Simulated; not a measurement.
A starting guess for ZnCu2SnSe4:

```yaml
crystal:
  lattice:
    - [-2.84410, 2.84410, 5.66890]
    - [2.84410, -2.84410, 5.66890]
    - [2.84410, 2.84410, -5.66890]
  atoms:
    - { symbol: Sn, position: [0.50000, 0.50000, 0.00000] }
    - { symbol: Se, position: [0.63010, 0.63010, 0.51740] }
    - { symbol: Se, position: [0.36990, 0.88730, 0.00000] }
    - { symbol: Se, position: [0.11270, 0.11270, 0.48260] }
    - { symbol: Se, position: [0.88730, 0.36990, 0.00000] }
    - { symbol: Cu, position: [0.75000, 0.25000, 0.50000] }
    - { symbol: Cu, position: [0.25000, 0.75000, 0.50000] }
    - { symbol: Zn, position: [0.00000, 0.00000, 0.00000] }
```

**Question.** What pressure and largest force component does LDA (plane waves, PAW) find here?

**Answer.** -2.4 GPa and 0.85 eV/Å.

**Question.** Cell and atoms are relaxed under the start's symmetry. What changes?

**Answer.** The volume shrinks by 4.4 % and the energy changes by -29 meV/atom; space group I-42m. Structure at the end of this first relaxation, on a coarse k-mesh:
```yaml
crystal:
  lattice:
    - [-2.79773, 2.79773, 5.59999]
    - [2.79773, -2.79773, 5.59999]
    - [2.79773, 2.79773, -5.59999]
  atoms:
    - { symbol: Sn, position: [0.50000, 0.50000, 0.00000] }
    - { symbol: Se, position: [0.62497, 0.62497, 0.52299] }
    - { symbol: Se, position: [0.37503, 0.89802, 0.00000] }
    - { symbol: Se, position: [0.10198, 0.10198, 0.47701] }
    - { symbol: Se, position: [0.89802, 0.37503, 0.00000] }
    - { symbol: Cu, position: [0.75000, 0.25000, 0.50000] }
    - { symbol: Cu, position: [0.25000, 0.75000, 0.50000] }
    - { symbol: Zn, position: [0.00000, 0.00000, 0.00000] }
```

The workflow started from an entry of the Crystallography Open Database (COD). It is not the phase usual at ambient conditions (space group No. 82). The LDA relaxation kept the symmetry of its start; whether a distortion lowers the energy is not shown. No spin polarisation was allowed. Scalar-relativistic: spin–orbit coupling is off unless named, which matters more the heavier the elements.

Potentials: the later of the program's two PAW sets.
